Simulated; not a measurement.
Notes on a calculation: AcNiGe in the BaPtSb-type structure

Level of theory: DFT, PBEsol, scalar-relativistic, collinear spin; plane waves to 600 eV with PAW datasets, Γ-centred 8×8×8 mesh, 0.05 eV Gaussian smearing; PAW files: the program's generated set soft_2.

The start was a prototype's sites filled with these elements, not a measured cell.

The start:

```cif
data_structure
_symmetry_space_group_name_H-M 'P 1'
_symmetry_Int_Tables_number 1
_cell_length_a 4.5055
_cell_length_b 4.5055
_cell_length_c 4.8522
_cell_angle_alpha 90.000
_cell_angle_beta 90.000
_cell_angle_gamma 120.000
_cell_volume 85.30
loop_
_atom_site_label
_atom_site_type_symbol
_atom_site_fract_x
_atom_site_fract_y
_atom_site_fract_z
_atom_site_occupancy
Ac1 Ac 0.00000 0.00000 0.00000 1
Ni1 Ni 0.66667 0.33333 0.50000 1
Ge1 Ge 0.33333 0.66667 0.50000 1
```

Starting moments (μB, in the order of the atoms): 0.0, 0.8, 0.0.

The first steps of the search for zero pressure:

```csv
run,level,k-mesh,kind,V (Å³/atom),P (GPa),gap on the mesh (eV),largest moment (μB)
1,PBEsol,6×6×4,fixed cell,28.43,-12.8,metal,0.08
```

(1) At which volume does PBEsol reach zero pressure?

Answer:

(1) About 22.2 Å³/atom, about 22 % under the start.

The steps that followed:

```csv
run,level,k-mesh,kind,V (Å³/atom),P (GPa),E − E(final) (meV/atom),gap on the mesh (eV),largest moment (μB)
2,PBEsol,6×6×4,"shape and atoms relaxed, volume fixed",28.43,-12.8,–,metal,0.00
3,PBEsol,6×6×4,"shape and atoms relaxed, volume fixed",27.01,-11.4,–,metal,0.00
4,PBEsol,6×6×4,"shape and atoms relaxed, volume fixed",25.66,-9.4,–,metal,0.00
5,PBEsol,6×6×4,"shape and atoms relaxed, volume fixed",24.38,-6.9,–,metal,0.00
6,PBEsol,6×6×4,"shape and atoms relaxed, volume fixed",23.16,-3.6,–,metal,0.00
7,PBEsol,6×6×4,"shape and atoms relaxed, volume fixed",22.11,0.0,–,metal,0.00
8,PBEsol,8×8×8,"shape and atoms relaxed, volume fixed",22.11,0.2,0.1,metal,0.00
9,PBEsol,8×8×8,"shape and atoms relaxed, volume fixed",22.20,-0.1,0.0,metal,0.00
```

Cell and atoms are those of this level's equilibrium.

The final structure (symmetry read at 0.01 Å). The structure is hexagonal, space group P-6m2 (No. 187). Conventional cell: a = 4.145 Å, b = 4.145 Å, c = 4.475 Å, α = 90.00°, β = 90.00°, γ = 120.00°. Ac (site symmetry -6m2) is surrounded by 6 Ni at 3.28 Å and 6 Ge at 3.28 Å. Around Ni (site symmetry -6m2) lie 3 Ge at 2.39 Å. Ge (site symmetry -6m2) is surrounded by 3 Ni at 2.39 Å. (Neighbours are counted to 15 % beyond the shortest distance.)

```json
{"atom": "Ac", "site": "1a", "symmetry": "-6m2", "x": "0.0000", "y": "0.0000", "z": "0.0000"}
{"atom": "Ni", "site": "1f", "symmetry": "-6m2", "x": "0.6667", "y": "0.3333", "z": "0.5000"}
{"atom": "Ge", "site": "1d", "symmetry": "-6m2", "x": "0.3333", "y": "0.6667", "z": "0.5000"}
```

At the final geometry the gap, band path included, is zero (metallic) and no site carries a moment. The equation of state gives B0 = 86 GPa and B0′ = 3.9. Against the elements' standard states, run alike and uncorrected, the formation energy is -0.65 eV/atom. The runs in the table took roughly 6 core-minutes.

**Why it comes out so.**

The calculation's cell holds 53 valence electrons, an odd number. Without magnetic order each band takes two, so one stays part-filled and the crystal must be a metal. (Only strong correlation, outside this picture, could make a Mott insulator of it.)

These numbers lack spin–orbit coupling. The starting moments died out; a magnetic state reached from other starts isn't excluded.
